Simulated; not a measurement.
Fe3Ge2:
```xyz
10
Lattice="3.9476 0.0000 0.0000 -1.9738 3.4188 0.0000 0.0000 0.0000 9.5959" Properties=species:S:1:pos:R:3 pbc="T T T"
Fe     1.9738     1.1396     8.8167
Fe     0.0000     2.2792     0.7792
Fe     0.0000     0.0000     0.0000
Ge     1.9738     1.1396     1.6124
Ge     0.0000     2.2792     7.9835
Fe     1.9738     1.1396     4.0188
Fe     0.0000     2.2792     5.5771
Fe     0.0000     0.0000     4.7980
Ge     1.9738     1.1396     6.4103
Ge     0.0000     2.2792     3.1856
```
The run started spin-polarised and ended antiferromagnetic: the cell is the five-atom cell doubled along c, with the moments reversed from one five-atom cell to the next.

Relaxed with PBEsol. Special points in fractions of this cell's reciprocal vectors: Γ (0.000, 0.000, 0.000); M (0.500, 0.000, 0.000); K (0.333, 0.333, 0.000); A (0.000, 0.000, 0.500); L (0.500, 0.000, 0.500); H (0.333, 0.333, 0.500).

### Question
List the band energies nearest the Fermi level at these points for plane-wave PAW PBEsol.

### Answer
In eV from the Fermi level; about four levels below and three above (degenerate sets whole), none deeper than 8.9 eV; points with the same levels are listed once.

```json
[
 {"k": "Γ ↑", "below": "-0.85 -0.43 -0.17 -0.17", "above": "0.01 0.01 0.55"},
 {"k": "M ↑", "below": "-0.47 -0.32 -0.31 -0.21", "above": "0.22 0.55 0.74"},
 {"k": "K ↑", "below": "-0.76 -0.76 -0.41 -0.29 -0.29", "above": "0.39 0.39 0.91"},
 {"k": "A ↑", "below": "-0.91 -0.48 -0.37 -0.37", "above": "0.11 0.11 1.27 1.27"},
 {"k": "L ↑", "below": "-0.38 -0.29 -0.23 -0.17", "above": "0.45 0.85 0.90"},
 {"k": "H ↑", "below": "-0.88 -0.88 -0.40 -0.30 -0.30", "above": "0.39 0.39 0.79"}
]
```

Space group P-3m1. The workflow started from a Materials Project entry (that database holds measured and hypothetical structures alike); the Crystallography Open Database copy checked does not list it. Whether it is the stable phase at ambient conditions was not checked. Symmetry was held in the PBEsol relaxation, as lowered by the spin order; whether a distortion lowers the energy is not shown. Magnetic state: antiferromagnetic, chosen from 5 collinear starts compared on coarse meshes (ties went to the first, and starts can fall back to one state), not a proven ground state. Point labels and valley counts follow the cell and symmetry of the run, lower than the named group. Scalar-relativistic: spin–orbit coupling is off unless named, which matters more the heavier the elements.

Potentials: the later of the program's two PAW sets.
